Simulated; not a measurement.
YbS (rock salt, Fm-3m), the unnamed program at the PBE level (PAW), all energies at zero smearing, with the estimated change up to a 700 eV cutoff added, with one set of potentials and settings (totals compare only within such a set). Cell of 2 atoms (1 Yb, 1 S): -14701.325 eV.

| element | reference phase | E (eV/atom) |
|---|---|---|
| Yb | Fm-3m, 1 atoms in the cell | -13795.0278 |
| S | Fddd, 32 atoms in the cell | -902.0599 |

Formation energy per atom, worked out: (-14701.325 − 1×(-13795.0278) − 1×(-902.0599))/2 = -2.119 eV/atom (-204 kJ per mol of atoms), at 0 K, without zero-point energy or fitted corrections.

The workflow started from an entry of the Crystallography Open Database (COD). Whether it is the stable phase at ambient conditions was not checked. Symmetry was held in the PBE relaxation; its stability against distortions is not shown here. The workflow began spin-polarised and lost its moments. The 4f shell is in the valence. No Hubbard U is applied. The references are the lowest solids computed at this level, not always the standard phases. Scalar-relativistic: spin–orbit coupling is off unless named, which matters more the heavier the elements.

Potentials: the later of the program's two PAW sets.
